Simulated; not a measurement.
BN (P6_3mc), relaxed with HSE06 (plane waves, PAW): a = b = 2.539 Å, c = 8.343 Å, α = β = 90.00°, γ = 120.00°.

* **gap (eV)**: 6.94
* **B₀ by P(V) fit (GPa)**: 404

Q: The same phase is relaxed and computed with PBE in the same code. What are the cell and these values now?

A: a = 2.5586 Å, b = 2.5586 Å, c = 8.4093 Å, α = 90.00°, β = 90.00°, γ = 120.00°.

gap (eV): 5.50
B₀ by P(V) fit (GPa): 371

Built on a structure type that need not be the filed one of that space group: BN, P6_3mc (B on 2a, B on 2b, N on 2a, N on 2b). Not the usual ambient phase: BN, P6_3mc (B on 2a, B on 2b, N on 2a, N on 2b). All cells were relaxed under the symmetry of their starts (and spin orders); stability against distortions was not tested throughout.

Potentials: the later of the program's two PAW sets.

The program is a plane-wave DFT code.
